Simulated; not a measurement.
AlNi (CsCl type), relaxed with PBEsol (plane waves, PAW): a = 2.862 Å, b = 2.862 Å, c = 2.862 Å, α = 90.00°, β = 90.00°, γ = 90.00°.

- ΔH_f (eV/atom): -0.67
- B₀ by P(V) fit (GPa): 173
- K_Hill (GPa): 173
- G_Hill (GPa): 79.2
- Θ_D (K): 529

**Question.** The same phase is relaxed and computed with r²SCAN in the same code. What are the cell and these values now?

**Answer.** a = 2.8635 Å, b = 2.8635 Å, c = 2.8635 Å, α = 90.00°, β = 90.00°, γ = 90.00°.

- ΔH_f (eV/atom) = -0.68
- B₀ by P(V) fit (GPa) = 177
- K_Hill (GPa) = 177
- G_Hill (GPa) = 83.8
- Θ_D (K) = 544

Began spin-polarised and lost the moments: AlNi, CsCl type with PBEsol; AlNi, CsCl type with r²SCAN. All cells were relaxed under the symmetry of their starts (and spin orders); stability against distortions was not tested throughout.

Potentials: the earlier of the program's two PAW sets. The files were generated under PBE; for other functionals the program regenerates the frozen cores, and for LDA and PBEsol the local potential too.

The program is a plane-wave DFT code.

Formation energies count from the lowest solids of the elements computed at the same level, not from gases.
